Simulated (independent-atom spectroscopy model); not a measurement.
**Electron backscattering and penetration of Zr₅AlSn₃**

Material: Zr₅AlSn₃, density 7.186 g/cm³ (from a DFT-relaxed cell). Monte Carlo simulation with 6000 electron tracks, free-atom Dirac elastic cross sections and the Joy-Luo stopping power; no straggling, secondaries or channelling.

Beam tilt 60° from the normal.

```csv
beam (keV),backscatter coefficient,mean exit energy / beam energy,depth holding 99 % of tracks (nm),median deposition depth (nm),radius holding 90 % of exits (nm)
5,0.54,0.77,130,33,80
20,0.56,0.80,1200,310,690
50,0.57,0.81,5600,1400,3100
```

Run: 2.3 s of CPU time on 1 thread of Intel(R) Xeon(R) Processor @ 2.60GHz (shared host), peak memory 0.87 GiB.
